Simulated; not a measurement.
Li:
```cif
data_Li4
_chemical_formula_sum 'Li4'
_space_group_name_H-M_alt 'Fm-3m'
_space_group_IT_number 225
_space_group_name_Hall '-F 4 2 3'
_cell_length_a 4.37659
_cell_length_b 4.37659
_cell_length_c 4.37659
_cell_angle_alpha 90.000
_cell_angle_beta 90.000
_cell_angle_gamma 90.000
loop_
_atom_site_label
_atom_site_type_symbol
_atom_site_symmetry_multiplicity
_atom_site_Wyckoff_symbol
_atom_site_fract_x
_atom_site_fract_y
_atom_site_fract_z
_atom_site_occupancy
Li1 Li 4 a 0.00000 0.00000 0.00000 1
```
(The calculation used a cell of 1 atom; values per cell refer to that cell.)

Relaxed with r²SCAN in a plane-wave PAW code. Indices refer to the conventional cell of Fm-3m, a = 4.377 Å, b = 4.377 Å, c = 4.377 Å, α = 90.00°, β = 90.00°, γ = 90.00°.

Q: Simulate the powder diffraction pattern (Fe Kα, λ = 1.93735 Å; lines above 1 %) up to 2θ = 90°.

A: Simulated powder pattern, Fe Kα, λ = 1.93735 Å (kinematic, ideal powder, no thermal factors, no anomalous dispersion; the 30 strongest lines at most, above 1 %, up to 2θ = 90°):

| 2θ (°) | d (Å) | I/Imax (%) | hkl |
|---|---|---|---|
| 45.08 | 2.527 | 100 | (111) |
| 52.55 | 2.188 | 49 | (200) |
| 77.51 | 1.547 | 32 | (220) |

The first step of the workflow began from a Materials Project structure, measured or hypothetical; the Crystallography Open Database files this formula in space group No. 225, but the cells were not matched. It is not the phase usual at ambient conditions (space group No. 229). Symmetry was held in the r²SCAN relaxation; its stability against distortions is not shown here.

Potentials: the later of the program's two PAW sets.
